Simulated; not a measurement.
Electric field gradients in Li8WO6

The cell is a computed structure from the Materials Project (it need not be an observed phase).

Space group R-3:H (No. 148); a = 5.5228, c = 15.5251 Å, γ = 120.00°.

| site | Wyckoff | site symmetry | x | y | z |
| --- | --- | --- | --- | --- | --- |
| Li1 | 18f | 1 | 0.6892 | 0.6485 | 0.5473 |
| Li4 | 6c | 3. | 0.0000 | 0.0000 | 0.3442 |
| W | 3a | -3. | 0.0000 | 0.0000 | 0.0000 |
| O | 18f | 1 | 0.6786 | 0.6461 | 0.4149 |

One atom of each set is listed; the run and its k-mesh use a cell of 15 atoms with edges of 6.08, 6.08, 6.08 Å.

The numbers come from a DFT calculation (r2SCAN, plane waves and PAW, scalar-relativistic, collinear spin, 500 eV cutoff, Γ-centred 7×7×7 k-points, Fermi–Dirac smearing 0.05 eV). Start moments as typed (μB): 2 on each W, none on the rest.

Conventions: |V_zz| ≥ |V_yy| ≥ |V_xx|, η = (V_xx − V_yy)/V_zz, C_Q = eQV_zz/h. ν_Q = 3|C_Q|/[2I(2I − 1)].

⁶Li: I = 1, Q = -0.8080 mb; 17O: I = 5/2, Q = -25.58 mb. Q values from Pyykkö, Mol. Phys. 116, 1328 (2018).

| site | atoms | first shell | C_Q (MHz) | η | ν_Q (MHz) |
| --- | --- | --- | --- | --- | --- |
| Li1 | 6 | 4 O at 1.91–2.06 Å; also 1 O at 3.14 Å | 0.002 | 0.48 | 0.003 |
| Li4 | 2 | 6 O at 2.17–2.44 Å; also 6 Li at 2.49–2.63 Å | -0.002 | 0.00 | 0.002 |
| O | 6 | 6 Li at 1.91–2.44 Å, 1 W at 2.12 Å | -1.97 | 0.52 | 0.295 |

An axis of threefold or higher order runs through Li4, so V_zz lies along it and η is zero. At O V_zz points along its one bond to W (within 8°).

W has no stable isotope with a ground-state quadrupole moment in the table, so these sites are left out.

At this cell the r2SCAN pressure is -8 GPa, so with r2SCAN the cell would shrink if it were relaxed. The entry's cell may itself be off. The largest force is 0.5 eV/Å, so the atoms aren't at the calculated equilibrium and relaxing them would move these values. The program didn't check the stability of this electronic state in full, so a lower one may lie near. Without spin–orbit coupling the gradients at and beside W can be off by some per cent, at some sites by more. With these PAW files V_zz is typically within 2 to 3 % of all-electron values, but misses above 10 % occur on Li. With a gap of 0.4 eV on this mesh, small gradients can still move by 0.1 × 10²¹ V/m² or more as the k-mesh gets denser. All moments are parallel here, as the start or the cell imposes; many such compounds order antiparallel, where fields and spin densities carried over to other atoms largely cancel. The magnetic order is the one that the run reached from its start moments, not necessarily the measured one.

Time and hardware: the run behind this (15 atoms in its input) took 1.9 min on one thread of Intel Xeon 6975P-C (Granite Rapids). Command: `dft run input.yaml --threads 1 --pin off --max-ram 2560MiB --backend cpu --events-out ev --progress --plain --runs-dir out`. The host was shared with other jobs. The program was a development build.
